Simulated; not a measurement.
A run. Input:

Input:
```yaml
crystal:
  lattice:
    - [4.0750421758, 0.0, 0.0]
    - [0.0, 4.0750421758, 0.0]
    - [0.0, 0.0, 4.0750421758]
  atoms:
    - { symbol: Sc, position: [0.0, 0.0, 0.0] }
    - { symbol: Ga, position: [0.5, 0.5, 0.0] }
    - { symbol: Ga, position: [0.0, 0.5, 0.5] }
    - { symbol: Ga, position: [0.5, 0.0, 0.5] }
kpoints:
  mp_grid: { grid: [10, 10, 10] }
  band_path:
    path:
      - [[0.0, 0.0, 0.0], [0.0, 0.5, 0.0], [0.5, 0.5, 0.0], [0.0, 0.0, 0.0], [0.5, 0.5, 0.5], [0.0, 0.5, 0.0]]  # Γ-X-M-Γ-R-X
      - [[0.5, 0.5, 0.5], [0.5, 0.5, 0.0]]  # R-M
    npoints: 18
hamiltonian:
  xc: r2scan
  pseudopotentials: { kind: paw }
scf:
  n_extra_bands: 8
  convergence: { dr2_threshold: 0.0000000001 }
  occupations: { method: gaussian, width: 0.1 }
checkpoint: { write: metal.run }
output:
  forces: true
  stress: true
  eigenvalues: true
  cutoff_correction: 700 eV
  dos:
    e_range: [-15.0, 12.0]
    de: 0.05
    nscf_kmesh: { grid: [15, 15, 15] }
    projected: { site_lists: { cell: [Ga, Sc] } }
```

Output (shortened):

```
Pseudopotential: Sc, paw, valence charge 11
Pseudopotential: Ga, paw, valence charge 13
Functional definition: r2SCAN
Crystal: 4 atoms, lattice volume = 67.670 Å³
Basis set: ecut = 500 eV, 1743 PW (Γ), exchange–correlation on 120×120×120 points (64 copies of the dense FFT grid, shifted against one another)
Bands: 33, of which v1, the nominal top of the filled ones, is band 25 counted from 1 (24 counted from 0)
Symmetry: 48 space group operations
Space group: Pm-3m (ITA 221), of the structure as read, at distance tolerance 4.1e-5 Å
k-points: 56 of 1000
SCF iter   1: F=—  HF=-13513.433525 eV  |F-HF|=—  |Δ(HF+E_count)|=         —  Δρ=1.26e-2  dr2=8.98e-2  dr2_τ=9.22e-3  ethr=1.77e-3  ⟨swp⟩=5.4  Hψ=6924  notcnv=0  defer=3
preconditioner: auto → Kerker (q_TF=auto, 2.594 Å⁻¹)
SCF iter   2: F=—  HF=-13513.478145 eV  |F-HF|=—  |Δ(HF+E_count)|=   4.46e-2  Δρ=3.82e-3  dr2=9.44e-3  dr2_τ=5.71e-4  ethr=1.80e-4  ⟨swp⟩=2.0  Hψ=3962  notcnv=0  defer=118
SCF iter   3: F=—  HF=-13513.476704 eV  |F-HF|=—  |Δ(HF+E_count)|=   1.44e-3  Δρ=2.78e-3  dr2=4.44e-3  dr2_τ=8.32e-5  ethr=1.89e-5  ⟨swp⟩=2.3  Hψ=2897  notcnv=0  defer=118
SCF iter   4: F=—  HF=-13513.476459 eV  |F-HF|=—  |Δ(HF+E_count)|=   2.45e-4  Δρ=7.52e-4  dr2=7.39e-4  dr2_τ=1.68e-5  ethr=8.88e-6  ⟨swp⟩=2.2  Hψ=2272  notcnv=0  defer=118
SCF iter   5: F=—  HF=-13513.476604 eV  |F-HF|=—  |Δ(HF+E_count)|=   1.45e-4  Δρ=3.53e-4  dr2=1.44e-4  dr2_τ=6.09e-7  ethr=1.48e-6  ⟨swp⟩=3.0  Hψ=2905  notcnv=0  defer=118
SCF iter   6: F=—  HF=-13513.476638 eV  |F-HF|=—  |Δ(HF+E_count)|=   3.35e-5  Δρ=5.77e-5  dr2=1.93e-6  dr2_τ=4.20e-8  ethr=2.88e-7  ⟨swp⟩=2.0  Hψ=2074  notcnv=0  defer=118
SCF iter   7: F=—  HF=-13513.476643 eV  |F-HF|=—  |Δ(HF+E_count)|=   4.89e-6  Δρ=2.13e-5  dr2=4.65e-7  dr2_τ=1.38e-8  ethr=3.86e-9  ⟨swp⟩=2.0  Hψ=2912  notcnv=0  defer=118
SCF iter   8: F=—  HF=-13513.476643 eV  |F-HF|=—  |Δ(HF+E_count)|=   2.43e-7  Δρ=5.90e-6  dr2=1.67e-8  dr2_τ=1.06e-9  ethr=9.31e-10  ⟨swp⟩=2.6  Hψ=2899  notcnv=0  defer=118
SCF iter  10: F=-13513.476643 eV  HF=-13513.476643 eV  |F-HF|=3.09e-11  |Δ(HF+E_count)|=  3.62e-10  Δρ=2.93e-7  dr2=5.60e-11  dr2_τ=7.25e-13  ethr=1.00e-12  ⟨swp⟩=7.1  Hψ=8272  notcnv=0
SCF 1 converged in 10 iterations: F = -13513.476643 eV  dr2 = 5.60e-11
NSCF: frozen V_eff on 110 k-points
NSCF: frozen V_eff on 120 k-points
SCF converged after 10 iterations
Free energy (F): -13513.476643 eV
Harris-Foulkes:  -13513.476643 eV  (|F-HF|=3.09e-11)
Internal energy: -13513.469777 eV  (E = F + TS)
E sigma→0 (E₀):  -13513.473210 eV
Entropy (-TS):   -0.006866 eV (-1.717 meV/atom)
Estimated correction to a cutoff of 700 eV: -0.005799 eV
Fermi energy:    12.143967 eV
--- Per-component energies (eV) ---
  E_band       = -191.179917
  E_kinetic    = 610.749010
  E_local      = -5820.547498  (includes V_loc(G=0)·N_el)
  E_nonlocal   = 1356.354681
  E_hartree    = 2676.564930
  E_xc         = -290.961066
  E_vxc        = -326.113891  (∫ρ·V_xc dr)
  E_paw        = -6968.619909  (= ΣΔE_a)
  E_vpaw       = -1384.226089  (= ΣTr[D̂ρ^β])
  E_aug_tail   = -0.000120  (compensation charges beyond the density's cutoff)
  E_vtau       = 19.474324  (kinetic-family band-sum trace: ∫τ·v_τ [+ j·A + Jᵃ·Aᵃ] dr)
  E_ewald      = -5074.812101
  E_core_change = -2.197701  (= ΣΔE_core)
  E_smearing   = -0.006866  (= −TS)
  E_closure    = 0.000000  (closes the sum)
  Σ components = -13513.476643   (vs F -13513.476643, Δ=0.00e0)
  [band-id]    e_kinetic+e_local+e_nonlocal+2·e_hartree+e_vxc+e_vpaw+e_augmentation_tail+e_vtau = -191.179724   (vs E_band -191.179917, Δ=1.93e-4)
--- Forces (eV/Å), atoms counted from 1 ---
  atom   1  Sc     0.00000000     0.00000000     0.00000000
  atom   2  Ga     0.00000000     0.00000000     0.00000000
  atom   3  Ga     0.00000000     0.00000000     0.00000000
  atom   4  Ga     0.00000000     0.00000000     0.00000000
  max |Σ_I F_I| component: 0.0 eV/Å
--- Stress (GPa, compression-positive) ---
       -0.001840       0.000000       0.000000
        0.000000      -0.001840       0.000000
        0.000000       0.000000      -0.001840
  P = ⅓ Tr σ = -0.0018 GPa (-0.018 kbar)
--- Band table (eV; the first three rows and the last of 56) ---
  k-point 0: bands = ["-39.3855", "-17.0823", "-17.0823", "-17.0823", "-3.6372", "-3.6206", "-3.6206", "-3.6206", "-3.4837", "-3.4837", "-3.3244", "-3.3244", "-3.3244", "-3.2595", "-3.2595", "-3.1366", "-3.1257", "-3.1257", "-3.1257", "0.4132", "8.8213", …
  k-point 1: bands = ["-39.3854", "-17.0858", "-17.0822", "-17.0822", "-3.6281", "-3.6178", "-3.6103", "-3.6103", "-3.4804", "-3.4750", "-3.3271", "-3.3237", "-3.3237", "-3.2656", "-3.2593", "-3.1424", "-3.1388", "-3.1388", "-3.1257", "0.5120", "7.8754", …
  k-point 2: bands = ["-39.3850", "-17.0949", "-17.0818", "-17.0818", "-3.6101", "-3.6027", "-3.5803", "-3.5803", "-3.4712", "-3.4503", "-3.3341", "-3.3221", "-3.3221", "-3.2840", "-3.2591", "-3.1760", "-3.1760", "-3.1591", "-3.1257", "0.8066", "6.5390", …
  k-point 55: bands = ["-39.3816", "-17.1070", "-17.1070", "-17.1070", "-3.5407", "-3.5407", "-3.5407", "-3.5259", "-3.4472", "-3.4472", "-3.4472", "-3.3247", "-3.3247", "-3.3247", "-3.2777", "-3.2777", "-3.1461", "-3.1461", "-3.1461", "6.1347", "6.1347", …
```

Cost: around 50 core-seconds (rough) on shared cores.

The first step of the workflow began from a Materials Project structure, measured or hypothetical; the Crystallography Open Database files this formula in space group No. 221, but the cells were not matched. Its standing as an ambient phase is unchecked. Symmetry was held in the r²SCAN relaxation; its stability against distortions is not shown here. The run is not spin-polarised. Scalar-relativistic: spin–orbit coupling is off unless named, which matters more the heavier the elements.

Potentials: the later of the program's two PAW sets.

The program is a plane-wave DFT code.
